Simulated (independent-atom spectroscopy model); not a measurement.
# X-ray reflectivity of CuO / Si

Model calculation of the specular X-ray reflectivity by Parratt recursion with Névot-Croce roughness and Henke factors; no beam divergence or background; θ is the grazing angle of incidence, not 2θ. Photon energy 10000 eV; layers from the top.

```
layer  density (g/cm³)  thickness (nm)  roughness of its top (nm)
  CuO             5.39            27.3                       0.76
   Si             2.33       substrate                       0.74
```

```
θ (°)  log₁₀ R
 0.08    -0.03
 0.11    -0.04
 0.14    -0.05
 0.17    -0.07
  0.2    -0.10
 0.23    -0.16
 0.26    -0.37
 0.29    -1.12
 0.32    -1.03
 0.35    -1.58
 0.38    -1.88
 0.41    -1.65
 0.44    -2.00
 0.47    -2.68
  0.5    -2.27
 0.53    -2.25
 0.56    -2.74
 0.59    -3.18
 0.62    -2.73
 0.65    -2.75
 0.68    -3.27
 0.71    -3.67
 0.74    -3.18
 0.77    -3.19
  0.8    -3.67
 0.83    -4.17
 0.86    -3.64
 0.89    -3.59
 0.92    -4.00
 0.95    -4.67
 0.98    -4.12
 1.01    -3.98
 1.04    -4.30
 1.07    -5.08
  1.1    -4.63
 1.13    -4.39
 1.16    -4.61
 1.19    -5.35
 1.22    -5.19
 1.25    -4.82
 1.28    -4.94
 1.31    -5.55
 1.34    -5.82
 1.37    -5.29
  1.4    -5.29
 1.43    -5.77
 1.46    -6.46
 1.49    -5.81
 1.52    -5.69
 1.55    -6.03
```

The reflectivity stays below one half from 0.26° on. Away from its ends the grid shows 11 minima deeper than 0.02 in log₁₀ R, and log₁₀ R is -6.0 at 1.55°.
